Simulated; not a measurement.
AlGa$_{3}$As$_{4}$ in space group P-4m2 (No. 115; Pearson symbol tP8) under volume change, PBEsol (plane waves, PAW), shape and atoms relaxed at each volume.

| V (Å³/atom) | E − E(relaxed) (meV/atom) | P (GPa) | gap on the k-mesh (eV) |
|---|---|---|---|
| 20.665 | 47.8 | 8.18 | 1.17 |
| 21.346 | 20.0 | 4.99 | 1.16 |
| 22.027 | 4.7 | 2.29 | 0.95 |
| 22.709 | 0.0 | 0.00 | 0.74 |
| 23.390 | 4.2 | -1.94 | 0.53 |
| 24.071 | 16.0 | -3.57 | 0.34 |
| 24.752 | 34.3 | -4.95 | 0.15 |

Problem. What does a third-order Birch–Murnaghan fit give for V₀, B₀ and B′?

Solution. V₀ = 22.71 Å³/atom, B₀ = 69.9 GPa, B′ = 4.5.

Problem. Read from the table how the gap responds to pressure near equilibrium. Does the trend hold up to the highest pressure?

Solution. Near equilibrium the gap opens under pressure: it goes from 0.53 eV at -1.94 GPa through 0.74 eV at zero pressure to 0.95 eV at 2.29 GPa. The trend does not hold: between 4.99 and 8.18 GPa the gap hardly changes (1.16 to 1.17 eV), so a straight line through all rows would understate the response near equilibrium. These are gaps sampled on the k-mesh.

The start of the workflow was typed in or built on a structure type; neither database checked (COD, Materials Project) lists it. Whether it is the stable phase at ambient conditions was not checked. Symmetry was held in the PBEsol relaxation; whether a distortion lowers the energy is not shown. Spin–orbit coupling is left out wherever it is not named.

Potentials: the earlier of the program's two PAW sets. The files were generated under PBE; for other functionals the program regenerates the frozen cores, and for LDA and PBEsol the local potential too.
